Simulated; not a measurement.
Computed with an electronic-structure code, DFT PBE, scalar-relativistic, plane waves, PAW. Cutoff 420 eV, Γ-centred meshes of about 0.25 Å⁻¹ or finer for metals and 0.3 Å⁻¹ for insulators (2π included), Gaussian smearing. No spin polarisation.

Temperature and zero-point effects are left out.

Compare these two cells of Sc3InB, each relaxed at this level.

1.

```yaml
crystal:
  lattice:
    - [6.16895, 0.00000, 0.00000]
    - [-3.08447, 5.34246, 0.00000]
    - [0.00000, 0.00000, 6.22092]
  atoms:
    - { symbol: Sc, position: [0.50000, 0.50000, 0.75136] }
    - { symbol: Sc, position: [0.00000, 0.50000, 0.75136] }
    - { symbol: Sc, position: [0.50000, 0.00000, 0.75136] }
    - { symbol: Sc, position: [0.00000, 0.50000, 0.24864] }
    - { symbol: Sc, position: [0.50000, 0.50000, 0.24864] }
    - { symbol: Sc, position: [0.50000, 0.00000, 0.24864] }
    - { symbol: In, position: [0.00000, 0.00000, 0.50000] }
    - { symbol: In, position: [0.00000, 0.00000, 0.00000] }
    - { symbol: B, position: [0.66667, 0.33333, 0.50000] }
    - { symbol: B, position: [0.33333, 0.66667, 0.50000] }
```

2.

```yaml
crystal:
  lattice:
    - [-2.35536, 2.35536, 4.67406]
    - [2.35536, -2.35536, 4.67406]
    - [2.35536, 2.35536, -4.67406]
  atoms:
    - { symbol: Sc, position: [0.00085, 0.50086, 0.50000] }
    - { symbol: Sc, position: [0.50086, 0.00085, 0.50000] }
    - { symbol: Sc, position: [0.73614, 0.73614, 0.00000] }
    - { symbol: In, position: [0.24363, 0.24363, 0.00000] }
    - { symbol: B, position: [0.50220, 0.50220, 0.00000] }
```

Question: Which form is favoured at zero pressure, and by what margin per atom?

Answer: Cell 2 is lower, by 90 meV/atom. Cell 1 has space group P6/mmm (No. 191), 20.5 Å³/atom and no gap on its mesh; cell 2 has space group I4mm (No. 107), 20.7 Å³/atom and no gap. Counting In or Sc atoms around B (for each partner element, those within 1.25 times its shortest distance or 1.15 times the sum of covalent radii, where it is the nearest in units of that sum or under 1.3; a plus sign parts groups by distance over the sum of covalent radii), cell 1 has B 6 and cell 2 has B 5+1. In cell 1, Sc has 2 B at 2.37 Å, 6 Sc at 3.08–3.13 Å and 4 In at 3.45–3.46 Å; In on its first site is surrounded by 2 In at 3.11 Å, 12 Sc at 3.46 Å and 6 B at 3.56 Å; B has 6 Sc at 2.37 Å, 3 B at 3.56 Å and 3 In at 3.56 Å; 1 more site not described. In cell 2, Sc on a site of symmetry 2mm is surrounded by 2 B at 2.36 Å, 8 Sc at 3.22–3.42 Å and 4 In at 3.27–3.37 Å; In is surrounded by 1 B at 2.42 Å and 12 Sc at 3.27–3.37 Å; B has 1 Sc at 2.19 Å, 4 Sc at 2.36 Å and 1 In at 2.42 Å; 1 more site not described. Both come from trial cells of a structure search, whose lowest cell (antiperovskite type, Pm-3m, 20.6 Å³/atom) lies 156 meV/atom below the lower of the two. The part of the Crystallography Open Database at hand lists Sc3InB in space group No. 221, which no cell shown has.

A magnetic state wasn't ruled out in cells without spin, among them I4mm. Cells relaxed within their symmetry can be saddle points. Some structure types and database cells were kept out of the candidates from the start, so a known form may be missing.

Wall time of the runs with 5 to 10 atoms in the input, where recorded: PBE single point (2 runs), 62 to 80 s each; PBE cell relaxation (3 runs), 58 s to 6.7 min each. They ran on one thread of Intel Xeon at 2.5 GHz (Skylake/Cascade Lake). Launch command: `dft run input.yaml --threads 1 --pin off --max-ram 2560MiB --backend cpu --events-out ev --progress --plain --runs-dir out`. Each time covers all that its run computed. The hosts were shared, so the times are rough. The program was a development build.
